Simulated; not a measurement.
Property card for two-dimensional Ti$_{3}$C$_{2}$S$_{2}$

Ti₃C₂S₂:
```xyz
7
Lattice="3.1469 0.0000 0.0000 -1.5735 2.7253 0.0000 0.0000 0.0000 42.0000" Properties=species:S:1:pos:R:3 pbc="T T F"
S      0.0000     0.0000    17.0056
Ti     0.0000     1.8169    18.5544
C      1.5735     0.9084    19.7530
Ti     0.0000     0.0000    21.0000
C      0.0000     1.8169    22.2470
Ti     1.5735     0.9084    23.4456
S      0.0000     0.0000    24.9944
```
The layer is periodic in x and y and isolated along z.

Method: r²SCAN+D4 (plane waves, PAW). Lattice and atoms are relaxed at this level; other levels are named.

Structure:

```json
{
 "In-plane lattice": "a = 3.147 Å",
 "distance_between_the_outermost_nuclei": "7.99 Å"
}
```

Electronic structure:

```json
{
 "electronic_character": "metallic",
 "work_function": "6.43 eV"
}
```

Charges:

```json
{
  "bader_charges": "S -0.83, Ti +1.78 to +1.79, C -1.84 e"
}
```

Space group P-3m1 (M3X2T2 MXene-type). The layer was typed in or built on a layer type; whether it exists free-standing was not checked. The cell was relaxed with r²SCAN+D4 under the symmetry of its start; whether a distortion lowers the energy is not shown. No spin polarisation was allowed.

Potentials: the later of the program's two PAW sets.
